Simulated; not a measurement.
The cell whose phonons are given is a generated cell of BeNi: the first start was made by placing the elements on the sites of a structure type, and the end was not matched to a known phase here, so it may be hypothetical.

Phonons of a relaxed structure of BeNi by density-functional perturbation theory (low response-accuracy setting, no LO–TO term) at Γ and zone-boundary points with q components 0 or ½ of the primitive reciprocal vectors. Method: PBEsol (plane waves to 420 eV, PAW, scalar-relativistic). Γ-centred k-mesh 12×12×14, Fermi–Dirac smearing 0.05 eV. The values are rounded to 5 cm⁻¹; in metals and narrow-gap cells they move by 10 % and more with mesh and smearing.

```
BeNi
1.0
    4.67041     0.00000     0.00000
   -2.33521     4.04469     0.00000
    0.00000     0.00000     3.45737
Ni Be
3 3
Cartesian
  2.33521   0.00000   0.00000
  1.16760   2.02235   0.00000
 -1.16760   2.02235   0.00000
  0.00000   0.00000   0.00000
  0.00000   2.69646   1.72869
  2.33521   1.34823   1.72869
```

Space group P6/mmm (No. 191), AFLOW prototype AB_hP6_191_f_ad (B35, as in CoSn).

Q: Are there soft modes? Where, and how strong?

A: It is dynamically unstable: imaginary modes at A (0, 0, ½) (125i cm⁻¹), L (½, 0, ½) (120i cm⁻¹).

Q: Give the phonon wavenumbers.

A: 
```json
[
 {"q": "Γ", "wavenumbers (cm⁻¹; i marks imaginary)": "0 (×3), 125, 140, 160 (×2), 215 (×2), 330 (×2), 345 (×2), 375 (×2), 390, 600, 635"},
 {"q": "M (½, 0, 0)", "wavenumbers (cm⁻¹; i marks imaginary)": "70, 95, 115, 155, 175, 195, 205, 210, 245, 295, 325, 340, 360, 375, 380, 390, 600, 615"},
 {"q": "A (0, 0, ½)", "wavenumbers (cm⁻¹; i marks imaginary)": "125i (×2), 75 (×2), 145, 180, 210, 270 (×2), 315 (×2), 320 (×2), 340, 375 (×2), 625, 645"},
 {"q": "L (½, 0, ½)", "wavenumbers (cm⁻¹; i marks imaginary)": "120i, 40i, 110, 130, 155, 190, 215, 270, 290, 310, 320, 325 (×2), 330, 360, 375, 620, 630"}
]
```

Q: The atoms are displaced along the most unstable mode at A (0, 0, ½) (one member of a degenerate set) (largest move 0.15 Å) and cell and atoms are relaxed. What results?

A: The pattern moves Ni by 0.49, Be by 1.00 (largest amplitude of each element, relative to the largest of all) and lowers the symmetry to Cmmm (No. 65) in a cell of 12 atoms. On relaxation it does not go back: it reaches Cmmm (No. 65), 0.04 eV/atom below the parent; volume -7.2 %.

Space group Cmmm (No. 65); a = 4.710 Å, b = 8.040 Å, c = 6.402 Å, α = 90.00°, β = 90.00°, γ = 90.00°

```
atom  site  symmetry       x       y       z
----  ----  --------  ------  ------  ------
Ni      4l       mm2  0.0000  0.5000  0.3084
Ni      8m       ..2  0.2500  0.2500  0.2215
Be      4k       mm2  0.0000  0.0000  0.2228
Be      4j       m2m  0.5000  0.2859  0.5000
Be      4i       m2m  0.0000  0.3745  0.0000
```
(The calculation used a cell of 12 atoms; values per cell refer to that cell.)

Q: The atoms are displaced along the most unstable mode at L (½, 0, ½) (largest move 0.15 Å) and cell and atoms are relaxed. What results?

A: The pattern moves Ni by 0.44, Be by 1.00 (largest amplitude of each element, relative to the largest of all) and lowers the symmetry to Imma (No. 74) in a cell of 12 atoms. On relaxation it does not go back: it reaches Imma (No. 74), 0.11 eV/atom below the parent; volume -11.1 %.

Space group Imma (No. 74); a = 6.2906 Å, b = 8.6090 Å, c = 4.2880 Å, α = 90.00°, β = 90.00°, γ = 90.00°

| atom | site | symmetry | x | y | z |
|---|---|---|---|---|---|
| Ni | 8f | 2.. | 0.1821 | 0.0000 | 0.0000 |
| Ni | 4c | .2/m. | 0.2500 | 0.2500 | 0.2500 |
| Be | 4d | .2/m. | 0.2500 | 0.2500 | 0.7500 |
| Be | 8h | m.. | 0.0000 | 0.1181 | 0.4698 |
(The calculation used a cell of 12 atoms; values per cell refer to that cell.)

No spin polarisation in the result. A magnetic state may lie lower.
